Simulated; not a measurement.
Input:

Ba:
```
Ba
1.0
    0.00000     3.57533     3.58867
    2.53705     0.00000     3.58867
    2.53705     3.57533     0.00000
Ba
1
Direct
  0.50000   0.50000   0.50000
```

This is the r²SCAN-relaxed structure.

### Question
All from DFT-r²SCAN with PAW potentials, unless another level is named. Give the density of states at the Fermi level.

### Answer
1.1 states/eV per atom (mean over ±0.08 eV).

Space group Fmmm (nearly bcc (W type)). The cell lies within 0.08 Å of space group Im-3m (bcc (W type)), so the lower symmetry may be a remainder of the relaxation. The r²SCAN relaxation kept the symmetry of its start. Spin–orbit coupling is left out wherever it is not named.

Potentials: the earlier of the program's two PAW sets. The files were generated under PBE; for other functionals the program regenerates the frozen cores, and for LDA and PBEsol the local potential too.
